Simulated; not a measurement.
AlRh (CsCl type, space group No. 221) at seven volumes, LDA in a plane-wave PAW code, scaled uniformly. One row is withheld.

```tsv
V (Å³/atom)	P (GPa)
11.661	26.34
12.046	16.06
12.430	?
12.815	0.00
13.199	-6.24
13.583	-11.51
13.968	-15.97
```

### Question
Fit the shown pressures and predict the withheld one.

### Answer
Third-order Birch–Murnaghan: P = (3/2)B₀(x^(7/2) − x^(5/2))[1 + (3/4)(B′ − 4)(x − 1)] with x = (V₀/V)^(2/3). Least squares on the six rows gives V₀ = 12.815 Å³/atom, B₀ = 225.4 GPa, B′ = 4.53. At V = 12.430, x = 1.0205 and P = 7.37 GPa. The run itself gave 7.36 GPa.

Space group Pm-3m (CsCl type). The workflow started from a Materials Project entry (that database holds measured and hypothetical structures alike); the Crystallography Open Database copy checked does not list it. Its standing as an ambient phase is unchecked. The LDA relaxation kept the symmetry of its start; whether a distortion lowers the energy is not shown. No spin polarisation was allowed.

Potentials: the earlier of the program's two PAW sets. The files were generated under PBE; for other functionals the program regenerates the frozen cores, and for LDA and PBEsol the local potential too.
